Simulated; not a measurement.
### Question
Monolayer Cu (flat triangular-type, P6/mmm in the vacuum cell, 1 atoms) is relaxed with the unnamed program at the PBE level (PAW). What in-plane lattice and thickness result?

### Answer
a = 2.430 Å; 0.00 Å between the outermost nuclei.

Electronic character: metallic. Work function: 4.88 eV.

The layer was typed in or built on a layer type; whether it exists free-standing was not checked. It is flat by the symmetry kept. The cell was relaxed with PBE under the symmetry of its start; its stability against distortions is not shown here. The run is not spin-polarised.

Potentials: the later of the program's two PAW sets.
